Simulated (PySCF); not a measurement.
# F3Se+ (SMILES F[Se+](F)F): properties at several levels of theory

**Molecular properties.** Highest occupied level: -18.80 eV (B3LYP/def2-TZVPD, PySCF) [1]. Highest occupied level: -17.34 eV (PBE/def2-TZVPD, PySCF) [2]. Highest occupied level: -17.76 eV (r2SCAN/def2-TZVPD, PySCF) [2]. Mean static polarisability: 24.9 bohr³ (B3LYP/def2-TZVPD, PySCF) [1]. Mean static polarisability: 25.8 bohr³ (PBE/def2-TZVPD, PySCF) [2]. Mean static polarisability: 25.0 bohr³ (r2SCAN/def2-TZVPD, PySCF) [2]. Orbital gap: 8.74 eV (B3LYP/def2-TZVPD, PySCF) [1]. Orbital gap: 6.65 eV (PBE/def2-TZVPD, PySCF) [2]. Orbital gap: 7.20 eV (r2SCAN/def2-TZVPD, PySCF) [2].

[1] gas phase, geometry r2SCAN-D4/def2-SVP. [2] gas phase, geometry TPSSh-D3(BJ)/def2-SVP.

Each value carries the errors of the level beside it; levels differ from row to row.
